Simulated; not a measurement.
Consider the following.

GaN:
Space group P6₃/mmc (No. 194); a = 3.154 Å, b = 3.154 Å, c = 7.599 Å, α = 90.00°, β = 90.00°, γ = 120.00°

```json
[
 {"atom": "Ga", "site": "2d", "symmetry": "-6m2", "x": "0.6667", "y": "0.3333", "z": "0.2500"},
 {"atom": "N", "site": "2b", "symmetry": "-6m2", "x": "0.0000", "y": "0.0000", "z": "0.2500"}
]
```

This is the LDA-relaxed structure.

Problem. All from LDA (plane waves, PAW), unless another level is named. Predict the electronic dielectric constant ε∞ (DFPT).

Solution. 5.44 (xx = yy), 3.06 (zz).

Problem. Predict the Born charges (a third of the trace).

Solution. Ga +2.34, N -2.34 e.

Space group P6_3/mmc. The workflow started from a Materials Project entry (that database holds measured and hypothetical structures alike); the Crystallography Open Database copy checked does not list it. It is not the phase usual at ambient conditions (space group No. 186, 216). Symmetry was held in the LDA relaxation; phonons on a q-mesh show weakly imaginary modes. A crystal of weakly bound layers computed without a dispersion correction: the cell and the soft elastic constants depend strongly on that. Spin–orbit coupling is left out wherever it is not named.

Potentials: the earlier of the program's two PAW sets. The files were generated under PBE; for other functionals the program regenerates the frozen cores, and for LDA and PBEsol the local potential too.
